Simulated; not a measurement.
**Question.** HfGe2 in space group Cmcm (No. 63; Hf on 4c, Ge on 4c, Ge on 4c) is relaxed with PBE in a plane-wave PAW code. What lattice parameters of the conventional cell result?

**Answer.** a = 3.834 Å, b = 14.969 Å, c = 3.794 Å.

**Question.** Give the free coordinates with the occupied sites.

**Answer.** In one choice of origin and axes:

```tsv
atom	site	symmetry	x	y	z
Hf	4c	m2m	0.0000	0.1048	0.7500
Ge	4c	m2m	0.0000	0.5612	0.2500
Ge	4c	m2m	0.0000	0.2503	0.2500
```

**Question.** Is it a metal or does it have a gap at this level?

**Answer.** No gap at this level.

The first step of the workflow began from a Materials Project structure, measured or hypothetical; the Crystallography Open Database files this formula in space group No. 63, but the cells were not matched. Its standing as an ambient phase is unchecked. Symmetry was held in the PBE relaxation; whether a distortion lowers the energy is not shown. No spin polarisation was allowed. Spin–orbit coupling is left out wherever it is not named.

Potentials: the earlier of the program's two PAW sets.
